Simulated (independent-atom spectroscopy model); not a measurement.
# X-ray reflectivity of GaAs / LiNbO₃ / B₄C / GaN

Model calculation of the specular X-ray reflectivity by Parratt recursion with Névot-Croce roughness and Henke factors; no beam divergence or background; θ is the grazing angle of incidence, not 2θ. Photon energy 8047.8 eV; layers from the top.

```
 layer  density (g/cm³)  thickness (nm)  roughness of its top (nm)
  GaAs             5.13               3                       0.11
LiNbO₃              4.5            20.5                       0.25
   B₄C             2.27            3.08                       0.44
   GaN             6.15       substrate                       0.76
```

(θ (°), log₁₀ R): (0.090, -0.01), (0.130, -0.01), (0.170, -0.02), (0.210, -0.03), (0.250, -0.05), (0.290, -0.13), (0.330, -0.18), (0.370, -3.12), (0.410, -0.98), (0.450, -1.20), (0.490, -3.08), (0.530, -1.72), (0.570, -1.55), (0.610, -2.07), (0.650, -3.62), (0.690, -2.12), (0.730, -2.05), (0.770, -2.57), (0.810, -4.04), (0.850, -2.61), (0.890, -2.49), (0.930, -2.90), (0.970, -4.17), (1.010, -3.14), (1.050, -2.93), (1.090, -3.19), (1.130, -3.90), (1.170, -3.67), (1.210, -3.40), (1.250, -3.51), (1.290, -3.83), (1.330, -3.94), (1.370, -3.86), (1.410, -3.86), (1.450, -3.90), (1.490, -3.98), (1.530, -4.16), (1.570, -4.23), (1.610, -4.07), (1.650, -4.01), (1.690, -4.22), (1.730, -4.53), (1.770, -4.32), (1.810, -4.13), (1.850, -4.22), (1.890, -4.58), (1.930, -4.62), (1.970, -4.33), (2.010, -4.29), (2.050, -4.53)

The reflectivity stays below one half from 0.37° on. Away from its ends the grid shows 10 minima deeper than 0.02 in log₁₀ R, and log₁₀ R is -4.5 at 2.05°.
